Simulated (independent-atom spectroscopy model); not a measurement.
Calculated for a thin film: kinematic factor at the mean atomic weight, Rutherford cross section in the laboratory frame with L'Ecuyer screening, area = atoms × cross section. Energy loss, isotope splitting and nuclear resonances are left out, resolution is ideal, and atoms about as light as the ion give no peak. Conditions: 2 MeV ⁴He ions, scattering angle 170°.

Question: Which composition gives this spectrum?

```tsv
energy (keV)	relative intensity
1344	3.2
1668	23.1
1749	100.0
```

In this model the signal per atom, relative to the largest, is 0.158 for the peak at 1344, 0.578 for the peak at 1668, 1.00 for the peak at 1749.

A. Sr₂CaSn₅
B. Sr₃CaSn₁₆
C. SrCaSn
D. Sr₂Ca₂Sn₃

Answer: A. Assignments: 1344 Ca, 1668 Sr, 1749 Sn. Intensity over signal per atom gives Ca 3.2/0.158 ≈ 20, Sr 23.1/0.578 ≈ 40, Sn 100.0/1.00 ≈ 100, in the ratio 1 : 2 : 5.
